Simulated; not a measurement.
CuAu-type PaAu

Level of theory: DFT, PBEsol, scalar-relativistic, collinear spin; plane waves to 420 eV with PAW datasets, Γ-centred 10×10×8 mesh, 0.05 eV Gaussian smearing. The datasets are the program's generated set soft_2.

```
Pa Au
1.0
     3.14176    0.00000    0.00000
     0.00000    3.14176    0.00000
     0.00000    0.00000    4.29767
Pa Au
1 1
Direct
  0.00000 0.00000 0.00000
  0.50000 0.50000 0.50000
```

The structure was built from a prototype; whether the compound forms in it isn't claimed.

Magnetic state: non-magnetic, site spin moments none.

The cell is relaxed to zero pressure at this level.

The cell has space group P4/mmm (read at 0.01 Å). In it the stress is 0.03, 0.03, -0.03, 0.00, 0.00, 0.00 GPa and the largest force component 0.000 eV/Å. Each change below starts from this cell, without further relaxation. Stress is in GPa, positive in compression, in the order xx, yy, zz, yz, xz, xy; energies are counted from the cell above and are free energies with the smearing's entropy, which match forces and stress in a metal.

Q: What happens when atom 1 (Pa) is moved by 0.12 Å along z?

A: The energy changes by 44.4 meV per cell, and the force on it along the shift is -0.744 eV/Å (−F/u = 6.20 eV/Å²). Stress: 0.99, 0.99, 0.73, 0.00, 0.00, 0.00.
```
atom  Fx (eV/Å)     Fy      Fz
 Pa1      0.000  0.000  -0.744
 Au2      0.000  0.000   0.744
```
In a harmonic crystal the energy would rise by −½F·u = ½ × 6.20 × 0.12² eV = 44.7 meV, which matches.

Q: A single strain component, atoms carried along, gave the stress 0.05, 0.05, -0.02, 0.00, 0.00, -0.46. Which component, and about how large?

A: An engineering strain of 1 % in xy; the energy changes by 0.6 meV per cell.

These numbers lack spin–orbit coupling. The run wasn't fully tested for a lower electronic state. The starting moments died out; a magnetic state reached from other starts isn't excluded.

Cost: 3 timed runs behind this (inputs of 2 atoms) needed 7.3 to 11 s of wall time each, on 4 threads (processor not recorded). The program was a development build.
